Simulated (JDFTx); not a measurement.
An input for a modified build of JDFTx (Li(1 0 -1 1), linear PCM (GLSSA13), water, 1 M NaCl; bohr, hartree) and the course of its log:

```
lattice \
  5.8178427691 2.9089213940 0.0000000000 \
  0.0000000000 14.1904339894 0.0000000000 \
  0.0000000000 0.0000000000 45.1644543786
coords-type Lattice
ion Li 0.5133136797 0.8067059740 -0.1624903741 0
ion Li 0.1916151667 0.4501030001 -0.1403246784 0
ion Li 0.3689998967 0.0953335401 -0.0800853340 0
ion Li 0.0392296752 0.7548739831 -0.0553863470 0
ion Li 0.7094594532 0.4144144271 -0.0306873590 0
ion Li 0.8900106982 0.0533119371 0.0306873590 0
ion Li 0.5602404762 0.7128523811 0.0553863470 0
ion Li 0.2304702547 0.3723928241 0.0800853340 0
ion Li 0.4078549847 0.0176233641 0.1403246784 0
ion Li 0.0861564717 0.6610203902 0.1624903741 0
ion-species pseudo/li_pbe_v1.4.upf
elec-cutoff 20 100
elec-ex-corr gga-PBE
coulomb-interaction Slab 001
coulomb-truncation-embed 0 0 0
kpoint-folding 8 8 1
elec-smearing Fermi 0.01
elec-n-bands 29
electronic-scf nIterations 100 energyDiffThreshold 1e-08
fluid LinearPCM
pcm-variant GLSSA13
fluid-solvent H2O
fluid-cation Na+ 1
fluid-anion Cl- 1
fluid-minimize nIterations 400 knormThreshold 1e-12
wavefunction read vac.wfns
elec-initial-eigenvals vac.eigenvals
dump-name f0.$VAR
dump End State Ecomponents EigStats BandEigs Forces ElecDensity IonicPositions Fillings Kpoints Dtot FluidDebug BoundCharge FluidDensity
```

```
[one cycle in 5 is shown, and the last three; fluid-solver lines are left out]
	FillingsUpdate:  mu: -0.091991457  nElectrons: 30.000000
SCF: Cycle:  0   F: -72.345576469159099   dF: -1.217e-02   |Residual|: 1.551e-02   |deigs|: 2.941e-03
	FillingsUpdate:  mu: -0.042122787  nElectrons: 30.000000
SCF: Cycle:  5   F: -72.385360453610517   dF: -5.348e-03   |Residual|: 1.304e-02   |deigs|: 1.412e-02
	FillingsUpdate:  mu: -0.043234375  nElectrons: 30.000000
SCF: Cycle: 10   F: -72.384544485832549   dF: -2.352e-02   |Residual|: 1.644e-02   |deigs|: 1.056e-02
	FillingsUpdate:  mu: -0.037652948  nElectrons: 30.000000
SCF: Cycle: 15   F: -72.388847262457304   dF: -1.526e-02   |Residual|: 1.858e-02   |deigs|: 5.737e-03
	FillingsUpdate:  mu: -0.020548884  nElectrons: 30.000000
SCF: Cycle: 20   F: -72.330884974444444   dF: +9.357e-03   |Residual|: 3.109e-02   |deigs|: 1.979e-03
	FillingsUpdate:  mu: -0.033634156  nElectrons: 30.000000
SCF: Cycle: 25   F: -72.382830258717135   dF: -2.472e-03   |Residual|: 1.969e-02   |deigs|: 4.021e-03
	FillingsUpdate:  mu: -0.038604237  nElectrons: 30.000000
SCF: Cycle: 30   F: -72.377841885389486   dF: +2.551e-03   |Residual|: 2.146e-02   |deigs|: 5.569e-03
	FillingsUpdate:  mu: -0.020835856  nElectrons: 30.000000
SCF: Cycle: 35   F: -72.356408102390020   dF: -6.644e-02   |Residual|: 2.734e-02   |deigs|: 6.488e-03
	FillingsUpdate:  mu: -0.019455929  nElectrons: 30.000000
SCF: Cycle: 40   F: -72.348345017982851   dF: -1.489e-02   |Residual|: 2.845e-02   |deigs|: 3.058e-03
	FillingsUpdate:  mu: -0.038848447  nElectrons: 30.000000
SCF: Cycle: 45   F: -72.377574567857096   dF: -2.476e-02   |Residual|: 2.293e-02   |deigs|: 1.080e-02
	FillingsUpdate:  mu: -0.032578179  nElectrons: 30.000000
SCF: Cycle: 50   F: -72.354788953912959   dF: -1.627e-02   |Residual|: 2.771e-02   |deigs|: 2.739e-03
	FillingsUpdate:  mu: -0.023197277  nElectrons: 30.000000
SCF: Cycle: 55   F: -72.352467736750640   dF: +1.751e-02   |Residual|: 3.011e-02   |deigs|: 4.305e-03
	FillingsUpdate:  mu: -0.032694488  nElectrons: 30.000000
SCF: Cycle: 60   F: -72.379707217693650   dF: -3.665e-02   |Residual|: 2.248e-02   |deigs|: 1.094e-02
	FillingsUpdate:  mu: -0.023648846  nElectrons: 30.000000
SCF: Cycle: 65   F: -72.336517733983840   dF: -1.439e-02   |Residual|: 3.294e-02   |deigs|: 4.565e-03
	FillingsUpdate:  mu: -0.021073786  nElectrons: 30.000000
SCF: Cycle: 70   F: -72.286267327597500   dF: +6.361e-02   |Residual|: 3.855e-02   |deigs|: 7.141e-03
	FillingsUpdate:  mu: -0.023726374  nElectrons: 30.000000
SCF: Cycle: 75   F: -72.225068885400688   dF: +4.027e-02   |Residual|: 4.432e-02   |deigs|: 2.999e-03
	FillingsUpdate:  mu: -0.024298426  nElectrons: 30.000000
SCF: Cycle: 80   F: -72.409171851461281   dF: -1.757e-02   |Residual|: 2.688e-02   |deigs|: 2.680e-03
	FillingsUpdate:  mu: -0.025285924  nElectrons: 30.000000
SCF: Cycle: 85   F: -72.360836424891389   dF: +2.362e-05   |Residual|: 2.975e-02   |deigs|: 2.770e-03
	FillingsUpdate:  mu: -0.018712720  nElectrons: 30.000000
SCF: Cycle: 90   F: -72.288770136798291   dF: -5.643e-02   |Residual|: 4.091e-02   |deigs|: 2.807e-03
	FillingsUpdate:  mu: -0.033906357  nElectrons: 30.000000
SCF: Cycle: 95   F: -72.373615471769313   dF: +2.503e-02   |Residual|: 2.724e-02   |deigs|: 2.802e-03
	FillingsUpdate:  mu: -0.027616987  nElectrons: 30.000000
SCF: Cycle: 97   F: -72.371219281354655   dF: +1.046e-02   |Residual|: 2.652e-02   |deigs|: 4.087e-03
	FillingsUpdate:  mu: -0.028238959  nElectrons: 30.000000
SCF: Cycle: 98   F: -72.381522976571574   dF: -1.030e-02   |Residual|: 2.330e-02   |deigs|: 1.659e-03
	FillingsUpdate:  mu: -0.028576276  nElectrons: 30.000000
SCF: Cycle: 99   F: -72.380917922799568   dF: +6.051e-04   |Residual|: 2.330e-02   |deigs|: 2.404e-03
SCF: None of the convergence criteria satisfied after 100 iterations.
IonicMinimize: Iter:   0  F: -72.380917922799568  |grad|_K:  0.000e+00
IonicMinimize: Converged (|grad|_K<1.000000e-04).
```

This run gave no converged result. The electronic loop ended without meeting its threshold, so the last energy, levels and forces aren't results.
